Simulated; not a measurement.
Na3P in space group P6_3/mmc (No. 194; Na on 2b, Na on 4f, P on 2c) at seven volumes, plane-wave PAW PBEsol, shape and atoms relaxed at each. One row is withheld.

| V (Å³/atom) | P (GPa) | gap on the k-mesh (eV) |
|---|---|---|
| 20.955 | 2.98 | 0.71 |
| 21.646 | ? | ? |
| 22.337 | 0.84 | 0.52 |
| 23.028 | 0.00 | 0.44 |
| 23.719 | -0.72 | 0.36 |
| 24.409 | -1.34 | 0.29 |
| 25.100 | -1.87 | 0.22 |

### Question
Fit the shown pressures and predict the withheld one.

### Answer
Third-order Birch–Murnaghan: P = (3/2)B₀(x^(7/2) − x^(5/2))[1 + (3/4)(B′ − 4)(x − 1)] with x = (V₀/V)^(2/3). Least squares on the six rows gives V₀ = 23.028 Å³/atom, B₀ = 25.95 GPa, B′ = 4.16. At V = 21.646, x = 1.0421 and P = 1.83 GPa. The run itself gave 1.83 GPa.

### Question
Do the same for the gap.

### Answer
A parabola in y = ln(V/V₀) gives E_g = 0.44 + (-2.7)y + (2)y² eV; at y = -0.0619 that is 0.61 eV. The run gave 0.61 eV.

The first step of the workflow began from a Materials Project structure, measured or hypothetical; the Crystallography Open Database files this formula in space group No. 194, but the cells were not matched. Whether it is the stable phase at ambient conditions was not checked. The cell was relaxed with PBEsol under the symmetry of its start; whether a distortion lowers the energy is not shown.

Potentials: the later of the program's two PAW sets.
